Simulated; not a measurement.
SrScO2F in space group P4/mmm (No. 123; Sr on 1d, Sc on 1a, O on 2f, F on 1b), plane-wave PAW PBEsol. The conduction-band minimum lies at Γ, with 1 equivalent valley. Second derivatives d²E/dk² of the lowest band at one valley (eV·Å²), along Cartesian directions:

```csv
direction,d²E/dk²
[100],14.42
[010],14.42
[001],20.75
[110],14.42
[101],17.58
[011],17.58
```

### Question
Find the principal effective masses, the density-of-states mass and the conductivity mass.

### Answer
Off-diagonal terms follow from H_xy = H[110] − (H_xx + H_yy)/2, and m*/mₑ = 7.620 eV·Å² over each eigenvalue: 0.37, 0.53, 0.53. One valley's DOS mass (m₁m₂m₃)^(1/3) = 0.47, conductivity mass 3/(Σ 1/mᵢ) = 0.46 mₑ.

### Question
What effective density of states Nc follows at 300 K for parabolic valleys?

### Answer
Nc = 2.509e19 × 1 × (0.47)^(3/2) ≈ 8.1e18 cm⁻³.

The start of the workflow was typed in or built on a structure type; neither database checked (COD, Materials Project) lists it. Whether it is the stable phase at ambient conditions was not checked. Symmetry was held in the PBEsol relaxation. At this level the phase is dynamically unstable (imaginary phonons). The run is not spin-polarised. The volume moved by -17 % from the start of the relaxation. Spin–orbit coupling is left out wherever it is not named.

Potentials: the earlier of the program's two PAW sets. The files were generated under PBE; for other functionals the program regenerates the frozen cores, and for LDA and PBEsol the local potential too.

Edges and masses are those of Kohn–Sham bands, whose gap is no quasiparticle gap.
